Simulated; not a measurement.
The relaxed structure here is a generated cell of Be: the first start was made by placing the elements on the sites of a structure type, and the end was not matched to a known phase here, so it may be hypothetical. Known forms of Be include space group No. 194.

A relaxed structure of Be. These are r2SCAN (plane waves to 500 eV, PAW, scalar-relativistic) values and carry that method's errors.

```cif
data_Be
_chemical_formula_sum 'Be1'
_space_group_name_H-M_alt 'P 1'
_space_group_IT_number 1
_cell_length_a 2.23305
_cell_length_b 2.23305
_cell_length_c 2.23305
_cell_angle_alpha 60.000
_cell_angle_beta 60.000
_cell_angle_gamma 60.000
loop_
_space_group_symop_operation_xyz
  'x, y, z'
loop_
_atom_site_label
_atom_site_type_symbol
_atom_site_fract_x
_atom_site_fract_y
_atom_site_fract_z
_atom_site_occupancy
Be1 Be 0.50000 0.50000 0.50000 1
```

Find the space group and the Wyckoff positions (tolerance 0.01 Å).

Space group Fm-3m (No. 225); a = 3.158 Å, b = 3.158 Å, c = 3.158 Å, α = 90.00°, β = 90.00°, γ = 90.00°

```
atom  site  symmetry       x       y       z
----  ----  --------  ------  ------  ------
Be      4b      m-3m  0.5000  0.5000  0.5000
```

This is the fcc (Cu type).

Give the shortest distances between elements (the closest pairs, up to four, under 3.6 Å).

Be–Be 2.23 Å.

```json
{
 "volume_per_atom": "7.87 Å³",
 "band_gap": "no gap (metallic)",
 "Density of states at the Fermi level": "about 0.13 states/eV/atom (0.05 eV Fermi–Dirac broadening, 25×25×25 k-mesh)"
}
```

No spin polarisation in the result.

The run could not lose the symmetry of its start; a randomly shaken copy of 2 atoms returns to this structure.
